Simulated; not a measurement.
AgPt$_{2}$:
```
CELL_PARAMETERS angstrom
      4.53785     0.00000     0.00000
     -2.26892     3.92989     0.00000
      0.00000     0.00000    26.00000
ATOMIC_POSITIONS crystal
  Ag 0.00000 0.00000 0.50000
  Pt 0.33333 0.66667 0.50000
  Pt 0.66667 0.33333 0.50000
```
The layer is periodic in x and y and isolated along z.

Relaxed with r²SCAN+D4. Special points in fractions of this cell's reciprocal vectors: Γ (0.000, 0.000, 0.000); M (0.500, 0.000, 0.000); K (0.333, 0.333, 0.000).

Task: List the band energies nearest the Fermi level at these points for DFT-r²SCAN+D4 with PAW potentials.

Result: In eV from the Fermi level; about four levels below and three above (degenerate sets whole), none deeper than 8.9 eV; … stands for higher levels left out; points with the same levels are listed once.

| k | below | above |
|---|---|---|
| Γ | -1.36 -0.22 -0.05 -0.05 | 1.99 6.31 … |
| M | -0.86 -0.77 -0.51 -0.13 | 0.59 0.85 3.28 |
| K | -0.77 -0.77 -0.44 -0.44 -0.01 | 0.05 0.54 … |

Space group P6/mmm. The layer was typed in or built on a layer type; whether it exists free-standing was not checked. It is flat by the symmetry kept. The cell was relaxed with r²SCAN+D4 under the symmetry of its start; its stability against distortions is not shown here. The run is not spin-polarised. The pairwise dispersion correction was not fitted to metals. Scalar-relativistic: spin–orbit coupling is off unless named, which matters more the heavier the elements.

Potentials: the later of the program's two PAW sets.
